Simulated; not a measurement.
Y2CTe2:
```xyz
5
Lattice="3.6425 0.0000 0.0000 -1.8213 3.1545 0.0000 0.0000 0.0000 41.0000" Properties=species:S:1:pos:R:3 pbc="T T F"
Te     0.0000     2.1030    16.7371
Y      1.8213     1.0515    19.1464
C      0.0000     0.0000    20.5000
Y      0.0000     2.1030    21.8536
Te     1.8213     1.0515    24.2629
```
Free-standing layer in the xy plane with vacuum along z and no interaction between images.

Relaxed with PBE. Special points in fractions of this cell's reciprocal vectors: Γ (0.000, 0.000, 0.000); M (0.500, 0.000, 0.000); K (0.333, 0.333, 0.000).

Question: List the band energies nearest the Fermi level at these points for PBE in a plane-wave PAW code.

Answer: In eV from the Fermi level; about four levels below and three above (degenerate sets whole), none deeper than 8.9 eV; points with the same levels are listed once.

```csv
k,below,above
Γ,-2.73 -1.52 -0.94 -0.94,1.35 1.35 1.76 1.76
M,-1.59 -1.51 -0.96 -0.86,0.00 0.22 0.31
K,-1.64 -1.64 -1.35 -1.35 -0.83,2.23 3.06 3.06
```

Space group P-3m1 (M2XT2 MXene (fcc sites)-type). The layer was typed in or built on a layer type; whether it exists free-standing was not checked. Symmetry was held in the PBE relaxation; its stability against distortions is not shown here. The run is not spin-polarised. Scalar-relativistic: spin–orbit coupling is off unless named, which matters more the heavier the elements.

Potentials: the later of the program's two PAW sets.
